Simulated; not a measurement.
SiC in space group Pm-3n (No. 223; Si on 6c, C on 6d) under volume change, DFT-PBE with PAW potentials, scaled uniformly.

```json
[
 {"V (Å³/atom)": "11.660", "E − E(relaxed) (meV/atom)": "62.8", "P (GPa)": "18.84", "gap on the k-mesh (eV)": "1.90"},
 {"V (Å³/atom)": "12.044", "E − E(relaxed) (meV/atom)": "26.5", "P (GPa)": "11.61", "gap on the k-mesh (eV)": "1.90"},
 {"V (Å³/atom)": "12.429", "E − E(relaxed) (meV/atom)": "6.3", "P (GPa)": "5.38", "gap on the k-mesh (eV)": "1.89"},
 {"V (Å³/atom)": "12.813", "E − E(relaxed) (meV/atom)": "0.0", "P (GPa)": "0.00", "gap on the k-mesh (eV)": "1.88"},
 {"V (Å³/atom)": "13.198", "E − E(relaxed) (meV/atom)": "5.7", "P (GPa)": "-4.64", "gap on the k-mesh (eV)": "1.87"},
 {"V (Å³/atom)": "13.582", "E − E(relaxed) (meV/atom)": "21.7", "P (GPa)": "-8.63", "gap on the k-mesh (eV)": "1.85"},
 {"V (Å³/atom)": "13.966", "E − E(relaxed) (meV/atom)": "46.7", "P (GPa)": "-12.08", "gap on the k-mesh (eV)": "1.83"}
]
```

Q: What does a third-order Birch–Murnaghan fit give for V₀, B₀ and B′?

A: V₀ = 12.81 Å³/atom, B₀ = 166 GPa, B′ = 3.9.

Q: How does the gap respond to pressure near equilibrium?

A: dE_g/d ln V ≈ -0.4 eV, so dE_g/dP = −(dE_g/d ln V)/B₀ ≈ 2.4 meV/GPa (for the gap sampled on this mesh).

The start of the workflow was typed in or built on a structure type; neither database checked (COD, Materials Project) lists it. It is not the phase usual at ambient conditions (space group No. 186, 216). Symmetry was held in the PBE relaxation; its stability against distortions is not shown here.

Potentials: the later of the program's two PAW sets.
